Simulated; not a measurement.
Ti2N:
Space group P4₂/mnm (No. 136); a = b = 4.935 Å, c = 3.023 Å, α = β = γ = 90.00°

```
atom  site  symmetry       x       y       z
----  ----  --------  ------  ------  ------
Ti      4f      m.2m  0.2970  0.2970  0.0000
N       2a      m.mm  0.0000  0.0000  0.0000
```

Relaxed with r²SCAN.

### Question
Tabulate the valence density and the electron localisation function along the shortest Ti–N contact (2.07 Å), DFT-r²SCAN with PAW potentials.

### Answer


| distance from Ti (Å) | density (e/Å³) | ELF |
|---|---|---|
| 0.21 | 9.61 | 0.10 |
| 0.31 | 8.62 | 0.32 |
| 0.41 | 7.03 | 0.54 |
| 0.52 | 5.07 | 0.64 |
| 0.62 | 3.21 | 0.62 |
| 0.73 | 1.79 | 0.47 |
| 0.83 | 0.97 | 0.27 |
| 0.93 | 0.63 | 0.16 |
| 1.04 | 0.56 | 0.19 |
| 1.14 | 0.63 | 0.39 |
| 1.24 | 0.81 | 0.65 |
| 1.35 | 1.11 | 0.78 |
| 1.45 | 1.57 | 0.81 |
| 1.55 | 2.19 | 0.77 |
| 1.66 | 2.86 | 0.66 |
| 1.76 | 3.37 | 0.45 |
| 1.86 | 3.56 | 0.19 |

The density is the valence pseudo-density with augmentation charge, so density and ELF within about 1 Å of a nucleus are not all-electron values.

Space group P4_2/mnm (anti-rutile). The workflow started from an entry of the Crystallography Open Database (COD), which files this formula under 2 space groups. Whether it is the stable phase at ambient conditions was not checked. The cell was relaxed with r²SCAN under the symmetry of its start; whether a distortion lowers the energy is not shown. The run is not spin-polarised.

Potentials: the later of the program's two PAW sets.
